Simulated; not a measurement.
**¹⁷O NMR of the central transition in K3MnCrO8**

Cell: a Materials Project structure (computed, not necessarily an observed phase), atoms as given.

```xyz
13
Lattice="2.9417 1.6984 7.1863 -2.9417 1.6984 7.1863 0.0000 -3.3968 7.1863" Properties=species:S:1:pos:R:3 pbc="T T T"
K     0.0000    0.0000   15.1915
K     0.0000    0.0000    6.4717
K     0.0000    0.0000   10.6811
Mn    0.0000    0.0000   19.5126
Cr    0.0000    0.0000    1.9629
O     1.6155   -0.9327   12.8674
O    -1.5810    0.9128    8.5816
O     0.0000    1.8655   12.8674
O     1.5810    0.9128    8.5816
O     0.0000    0.0000   17.9061
O    -1.6155   -0.9327   12.8674
O     0.0000    0.0000    3.6282
O     0.0000   -1.8255    8.5816
```

Sites (sets of like atoms) are named by element and the number of their first atom in this list.

Computed with an electronic-structure code: DFT, r2SCAN, plane waves and PAW, scalar-relativistic, 500 eV cutoff, Γ-centred 4×4×4 k-points, Fermi–Dirac smearing 0.02 eV.

¹⁷O has I = 5/2 and Q = -25.58 mb (Pyykkö 2018); at 35.2 T its Larmor frequency is ν₀ = 203.3 MHz. Only the quadrupole interaction is simulated: positions count from each site's isotropic chemical shift, and J coupling is left out, as are shift anisotropy and dipolar coupling, which fast spinning averages.

**Question.** Give C_Q, η, the quadrupolar product P_Q = |C_Q|(1 + η²/3)^½, the second-order isotropic shift and the breadth of the pattern (fast magic-angle spinning) for each O site.

**Answer.** 

| site | first shell | C_Q (MHz) | η | P_Q (MHz) | δ_QIS (ppm) | breadth (kHz) |
| --- | --- | --- | --- | --- | --- | --- |
| O6 | 1 Mn at 1.62 Å; also 4 K at 2.87–3.05 Å | -3.41 | 0.23 | 3.44 | -1.72 | 0.794 |
| O7 | 1 Cr at 1.67 Å; also 4 K at 2.78–3.00 Å | -2.07 | 0.27 | 2.09 | -0.637 | 0.296 |
| O10 | 1 Mn at 1.61 Å; also 1 K at 2.71 Å | -3.02 | 0.00 | 3.02 | -1.32 | 0.576 |
| O12 | 1 Cr at 1.67 Å; also 1 K at 2.84 Å | -1.97 | 0.00 | 1.97 | -0.562 | 0.245 |

δ_QIS = −(ν_Q²/30ν₀²)[I(I+1) − 3/4](1 + η²/3) × 10⁶ ppm with ν_Q = 3|C_Q|/[2I(2I−1)]; it falls as 1/B₀² in ppm, and the breadth as 1/B₀ in kHz.

An axis of threefold or higher order runs through O10 and O12, so V_zz lies along it and η is zero. At O6 V_zz points along its bond to Mn (within 3°). At O7 V_zz points along its bond to Cr (within 4°).

At this cell the principal stresses reach 5 GPa in size with r2SCAN, which can matter for small gradients. The largest force is 1.1 eV/Å, so the atoms aren't at the calculated equilibrium and relaxing them would move these values.

The run took 75 s of wall time (75 s of CPU time) and 1.4 GiB at its peak, on 1 thread of Arm Neoverse V2 (aarch64; 8 cores open to the job, memory cap 2.5 GiB, no GPU), a shared host with a load of 0.5 a core.
